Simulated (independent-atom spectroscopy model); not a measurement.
## Angle-resolved photoemission from 6.4 nm WS₂ on SiO₂

Calculated: angle-resolved photoelectron peak ratio of a uniform film on a substrate, with effective attenuation lengths from TPP-2M inelastic mean free paths (nominal band gaps) corrected for elastic scattering by the single-scattering albedo, Dirac-Hartree-Slater cross sections, magic-angle geometry in the dipole approximation. Angles are from the surface normal. Film WS₂ (6.73 g/cm³) on SiO₂ (2.2 g/cm³), photon energy 1486.7 eV, peaks W 4d5/2 (film) and O 1s (substrate).

Attenuation lengths: 1.89 nm for the film peak in the film, 1.52 nm for the substrate peak in the film and 2.59 nm in the substrate.

The ratio is R = R∞·[1 − exp(−d/(L_f cos θ))]/exp(−d/(L_s cos θ)), with L_f and L_s the first two lengths and R∞ = 0.8913 the ratio of the bulk signals, which holds the third.

```tsv
emission angle (°)	film/substrate ratio
0	57.7
10	61.6
20	76.0
30	112
40	213
```
